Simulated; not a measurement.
A scan (energy against volume; even scaling of the relaxed cell, symmetry kept) gave these values. Method: r2SCAN (plane waves to 500 eV, PAW, scalar-relativistic).

| Quantity | Value |
|---|---|
| Bulk modulus B₀ (third-order Birch-Murnaghan fit) | 90.5 GPa |
| Pressure derivative B₀′ (fit) | 4.1 |
| Equilibrium volume of the fit | 20.55 Å³/atom |

Q: Of these crystals, all scanned alike, which one is it?
A) AlP (zinc blende)
B) hypothetical BeTe (rock salt)
C) ZrO₂ (fluorite)

A: A, AlP (zinc blende). The others have, for the bulk modulus: ZrO2 257 GPa, BeTe 67.8 GPa

All were relaxed with their symmetry unable to fall. BeTe was placed on the rocksalt prototype; in this space group it isn't among the measured cells at hand, so it is a hypothetical phase, unless it forms under other conditions; the measured ambient cells at hand have space group No. 216. Spin-orbit coupling is left out. This is a high-temperature form of ZrO2. ZrO2 is run without spin polarisation.

(Under strain, the slope of the energy per volume gives the stress and its curvature an elastic modulus.)
